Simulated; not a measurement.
The relaxed structure here is a generated cell of CdGeAs2: the first start was made by a random draw of sites in a space group, and the end was not matched to a known phase here, so it may be hypothetical.

One stationary structure of CdGeAs2. Space group P6₃mc (No. 186). These are r2SCAN (plane waves to 500 eV, PAW, scalar-relativistic) values and carry that method's errors.

```cif
data_As4Cd2Ge2
_chemical_formula_sum 'As4 Cd2 Ge2'
_space_group_name_H-M_alt 'P63mc'
_space_group_IT_number 186
_space_group_name_Hall 'P 6c -2c'
_cell_length_a 4.54654
_cell_length_b 4.54654
_cell_length_c 10.95479
_cell_angle_alpha 90.000
_cell_angle_beta 90.000
_cell_angle_gamma 120.000
loop_
_atom_site_label
_atom_site_type_symbol
_atom_site_symmetry_multiplicity
_atom_site_Wyckoff_symbol
_atom_site_fract_x
_atom_site_fract_y
_atom_site_fract_z
_atom_site_occupancy
As1 As 2 b 0.66667 0.33333 0.06791 1
As2 As 2 b 0.33333 0.66667 0.34225 1
Cd1 Cd 2 a 0.00000 0.00000 0.30456 1
Ge1 Ge 2 b 0.33333 0.66667 0.01936 1
```

- Volume per atom = 24.51 Å³
- Band gap = zero (metallic)
- Density of states at the Fermi level = about 0.096 states/eV/atom (0.05 eV Fermi–Dirac broadening, 12×12×5 k-mesh)
- Shortest distances = As–As 2.47 Å; As–Cd 2.66 Å; As–Ge 2.68 Å; Cd–Ge 3.53 Å
- k-mesh = 12×12×5

Band energies at high-symmetry points (eV from the Fermi level; labels of this space group; no spin-orbit coupling), from −5 eV up to 2.9 eV:

```csv
point,energies
Γ,-3.22 -3.22 -3.11 -3.11 -2.59 -0.82 -0.82 -0.63 -0.52 -0.45 -0.45 1.22 1.26 1.26 1.59 1.59 2.37 2.51
M,-4.99 -4.79 -4.50 -4.03 -3.90 -3.14 -2.20 -2.04 -2.04 -1.00 0.07 0.81 2.08 2.62 2.90
K,-4.32 -3.67 -3.67 -3.33 -3.33 -2.62 0.08 0.08 1.32 1.70 1.70 2.46 2.46
A,-4.25 -4.25 -3.17 -3.17 -3.17 -3.17 -0.65 -0.65 -0.65 -0.65 -0.06 -0.06 1.44 1.44 1.44 1.44 1.64 1.64
L,-4.30 -4.30 -3.36 -3.36 -1.87 -1.87 -1.51 -1.51 0.09 0.09 1.77 1.77
H,-4.24 -4.24 -3.46 -3.46 -2.46 -2.46 -0.24 -0.24 1.50 1.50 1.98 1.98 2.39 2.39
```

No spin polarisation in the result.

The run could not lose the symmetry of its start: the end is stationary, and may be a saddle point rather than a minimum.
